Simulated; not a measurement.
Clean, relaxed (010) surface of P, space group Cmce (No. 64) (top face towards +c; atoms held fixed, by place in the list: 1, 2, 3, 4):

```
CELL_PARAMETERS angstrom
3.32252 0.00000 0.00000
0.00000 4.16686 0.00000
0.00000 0.00000 24.26412
ATOMIC_POSITIONS crystal
P 0.50000 0.92810 0.35031
P 0.00000 0.57190 0.35031
P 0.50000 0.07190 0.43968
P 0.00000 0.42810 0.43968
P 0.00000 0.92782 0.55997
P 0.50000 0.57218 0.55997
P 0.00000 0.07324 0.64913
P 0.50000 0.42676 0.64913
```

Method: DFT PBE+D3(BJ), scalar-relativistic, plane waves, PAW. Cutoff 420 eV; k points 9×7×1 on the computed 8-atom cell (Γ-centred); Gaussian smearing, width 0.10 eV; no spin polarisation. A dipole correction removes the field between periodic images along c.

Ge (atom) is adsorbed on the top face, one adsorbate per 13.8 Å², and relaxed from 3 starting sites (fractions of a and b). E_ads counts from the clean slab and the free adsorbate (spin-polarised where it has unpaired electrons); negative means bound. Heights count from the highest slab atom after relaxation. Δp counts per cell along +c. Bonded neighbours lie within 1.25 times the sum of covalent radii (1.35 for H) and, on that scale, within 12 % of the closest. With the adsorbate the cell is lengthened along c to keep the vacuum.

```csv
start,ends at,E_ads (eV),height (Å),shortest contact,Δp (e·Å)
"top (P) at (0.00, 0.07)","(0.00, 0.69), 3 bonded neighbours (P)",-3.05,1.60,Ge–P 2.35 Å,+0.029
"hollow (P-P-P) at (0.50, 0.86)","(0.50, 0.81), 3 bonded neighbours (P)",-3.05,1.59,Ge–P 2.35 Å,+0.029
"bridge (P-P) at (0.25, 0.75)","(0.25, 0.75), 2 bonded neighbours (P)",-2.96,1.88,Ge–P 2.42 Å,+0.043
```


Each end is the local minimum or symmetric point that its start leads to. The slab is only 7.3 Å thick, so the energies aren't converged with thickness.

Wall times, where recorded: PBE+D3(BJ) cell relaxation (4 atoms), 1.7 min on one thread; PBE+D3(BJ) single point, 4.5 min on 4 threads; PBE+D3(BJ) relaxation (4 runs, 8 to 9 atoms), 1.7 to 20 min each on one thread. They ran on various Arm Neoverse and Intel Xeon processors (where recorded). Launch command of the longest: `dft run input.yaml --threads 1 --pin off --max-ram 2560MiB --backend cpu --events-out ev --progress --plain --runs-dir out`. Each time covers all that its run computed. Some hosts were shared with other jobs. The program was a development build.
